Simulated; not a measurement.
Polymorphs of SiC, each relaxed with PBE (plane waves, PAW):

A: rock salt (Fm-3m)
a = b = c = 4.055 Å, α = β = γ = 90.00°

| atom | site | symmetry | x | y | z |
|---|---|---|---|---|---|
| Si | 4a | m-3m | 0.0000 | 0.0000 | 0.0000 |
| C | 4b | m-3m | 0.5000 | 0.5000 | 0.5000 |

B: CsCl type (Pm-3m)
a = 2.6405 Å, b = 2.6405 Å, c = 2.6405 Å, α = 90.00°, β = 90.00°, γ = 90.00°

| atom | site | symmetry | x | y | z |
|---|---|---|---|---|---|
| Si | 1a | m-3m | 0.0000 | 0.0000 | 0.0000 |
| C | 1b | m-3m | 0.5000 | 0.5000 | 0.5000 |

C: 4H polytype (P6_3mc)
a = b = 3.0941 Å, c = 10.1292 Å, α = β = 90.00°, γ = 120.00°

```tsv
atom	site	symmetry	x	y	z
Si	2b	3m.	0.3333	0.6667	0.4378
Si	2a	3m.	0.0000	0.0000	0.1879
C	2b	3m.	0.3333	0.6667	0.2498
C	2a	3m.	0.0000	0.0000	0.0004
```

### Question
Order them by energy per atom at 0 K (lowest first) at the level PBE.

### Answer
C (+0 meV/atom), A (+738 meV/atom), B (+2077 meV/atom)

### Question
Give each one's gap.

### Answer
A no gap; B no gap; C 2.22 eV.

Constructed cells (a structure type filled with these elements, in neither database checked): B. Not the usual ambient phase: A; B. All cells were relaxed under the symmetry of their starts (and spin orders); stability against distortions was not tested throughout.

Energies hold the estimated change up to a 700 eV cutoff; steps of a few meV lie near the error of the meshes.

Potentials: the earlier of the program's two PAW sets.
